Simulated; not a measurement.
CdTe:
```
CdTe
1.0
    4.58346     0.00000     0.00000
   -2.29173     3.96939     0.00000
    0.00000     0.00000     7.51527
Cd Te
2 2
Cartesian
  0.00000   2.64626   0.00206
  2.29173   1.32313   3.75969
  0.00000   2.64626   2.81617
  2.29173   1.32313   6.57380
```

Relaxed with PBEsol. Independent-particle spectrum: no excitons, no local fields, no scissors shift; 0.1 eV broadening; ε₁ of the summed bands alone.

**Question.** Tabulate the dielectric function from DFT-PBEsol with PAW potentials.

**Answer.** 

```
E (eV)  ε₁ xx  ε₂ xx  ε₁ zz  ε₂ zz
------  -----  -----  -----  -----
0.0      9.07   0.00   9.12   0.00
0.4      9.30   0.00   9.32   0.00
0.8     10.14   0.92  10.36   0.59
1.2      9.73   1.58   9.99   1.65
1.6      9.90   1.83  10.01   2.01
2.0     10.71   2.18  10.46   2.39
2.4     12.82   4.94  11.52   3.01
2.8     11.47   6.15  13.90   4.54
3.2     10.66  10.16  15.46  14.54
3.6      8.54  13.25   6.33  15.87
4.0      4.37  11.19  -1.96  13.89
4.4     -0.83   9.59   0.45   6.02
4.8      4.32   6.44   5.32   5.51
5.2      0.67  13.73  -0.57  14.97
5.6     -3.29   9.44  -3.25   8.41
6.0     -2.92   6.33  -2.92   6.66
6.4     -2.65   5.58  -3.85   5.22
6.8     -3.38   4.60  -3.17   4.01
7.2     -3.17   3.16  -2.55   2.74
7.6     -2.50   2.65  -1.89   2.73
8.0     -2.27   2.10  -2.20   2.56
8.4     -1.79   1.76  -2.02   1.81
8.8     -1.60   1.45  -1.66   1.31
9.2     -1.31   1.12  -1.25   1.06
9.6     -1.02   0.92  -0.91   0.96
10.0    -0.61   0.85  -0.64   0.81
10.4    -0.47   0.97  -0.32   0.95
10.8    -0.54   1.02  -0.45   1.18
11.2    -0.49   0.68  -0.53   0.76
11.6    -0.25   0.51  -0.29   0.59
12.0     0.05   0.66   0.08   0.68
```

**Question.** From ε at 2.6 eV (xx: 11.27 + 5.92i), find n, k, the normal reflectivity and the absorption coefficient.

**Answer.** n = 3.46, k = 0.854, R = 33 %, α = 2kE/ħc = 230000 cm⁻¹.

With all bands, ε∞ without local fields is 9.23 (xx = yy), 9.28 (zz).

Space group P6_3mc (wurtzite). The first step of the workflow began from a Materials Project structure, measured or hypothetical; the Crystallography Open Database copy checked does not list it. It is not the phase usual at ambient conditions (space group No. 216). The cell was relaxed with PBEsol under the symmetry of its start; its stability against distortions is not shown here. Spin–orbit coupling is left out wherever it is not named.

Potentials: the earlier of the program's two PAW sets. The files were generated under PBE; for other functionals the program regenerates the frozen cores, and for LDA and PBEsol the local potential too.
